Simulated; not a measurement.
According to the unnamed program at the PBE level (PAW), Mg$_{3}$TiNO$_{3}$ in the tetragonal phase (P4/mmm; Pearson symbol tP8) relaxes to a = 2.984 Å, c = 8.690 Å. Ti has 6 nearest neighbours from 2.11 Å (octahedral); N has 6 nearest neighbours from 2.11 Å (octahedral); Mg on 2h has 6 nearest neighbours from 2.11 Å (octahedral); O on 2g has 6 nearest neighbours from 2.11 Å (octahedral). Its formation energy from the elements is -2.32 eV/atom, with no fitted shifts.

Electronic character: metallic (no gap). The magnetic state found is non-magnetic (starting moments vanished).

An equation-of-state fit gives a bulk modulus of 172 GPa.

The start of the workflow was typed in or built on a structure type; neither database checked (COD, Materials Project) lists it. Whether it is the stable phase at ambient conditions was not checked. The PBE relaxation kept the symmetry of its start; whether a distortion lowers the energy is not shown. The workflow began spin-polarised and lost its moments. The cell computed holds one magnetic atom, so no antiferromagnetic order was within reach. The compound may be a true metal, but semilocal functionals without U, or a wrong spin order, can also close a gap. The references are the lowest solids computed at this level, not always the standard phases (solids in place of the gases).

Potentials: the earlier of the program's two PAW sets.
